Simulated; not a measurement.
# Computed scan of one atom of the cell: NbN (rock salt)

Starting cell, NbN (rock salt):

```xyz
2
Lattice="0.0000 2.1901 2.1901 2.1901 0.0000 2.1901 2.1901 2.1901 0.0000" Properties=species:S:1:pos:R:3 pbc="T T T"
N      0.0000     0.0000     0.0000
Nb     2.1901     2.1901     2.1901
```

In this cell atom 2 (Nb, nearest neighbour N at 2.190 Å; its periodic images, 3.1 Å or more away, move with it) is moved by s along Cartesian [111], unit vector (0.577, 0.577, 0.577); all other atoms and the cell stay fixed.

Calculation: PBEsol (plane waves to 420 eV, PAW, scalar-relativistic). k mesh 15×15×15 (Γ-centred), Fermi-Dirac smearing 0.05 eV. Energies are smeared free energies. Compression counts positive. With partly filled bands, energies and forces of such displacements shift with the k mesh and the smearing. F∥ is the force on the atom along that direction. NbN is run without spin polarisation. NbN was relaxed with its symmetry unable to fall. This is a high-temperature form of NbN. The zero of ΔE is the undisplaced structure.

```tsv
s (Å)	ΔE (meV/cell)	F∥ (eV/Å)	P (GPa)
-0.440	859	3.972	28.1
-0.352	551	3.090	18.7
-0.264	305	2.471	10.8
-0.176	127	1.550	4.8
-0.088	30	0.688	1.2
0.000	0	0.000	0.0
0.088	30	-0.688	1.2
0.176	127	-1.550	4.8
0.264	305	-2.471	10.8
0.352	551	-3.090	18.7
0.440	859	-3.972	28.1
```

Summary:

| Quantity | Result |
|---|---|
| Energy at s = 0.440 Å | 859 meV/cell |
| Force along the line at s = -0.440 Å | 3.97 eV/Å |
| Symmetry of the curve | even: the same for both signs |
| Shape of the curve | a single well with its minimum at or next to zero displacement |
| Force constant k = d²E/ds² at s = 0 (finite differences) | 7.48 eV/Å² |
| Harmonic estimate at the end of the scan | ½ks² = 724 meV/cell against the computed 859 meV/cell, so the well is stiffer than harmonic there |
| Zone-centre optical wavenumber from k | 409 cm⁻¹ |

The 11 points together took very roughly 90 core-seconds.

(For displaced atoms, the force is minus the slope of the energy, and its curvature is a force constant, which sets phonon frequencies.)
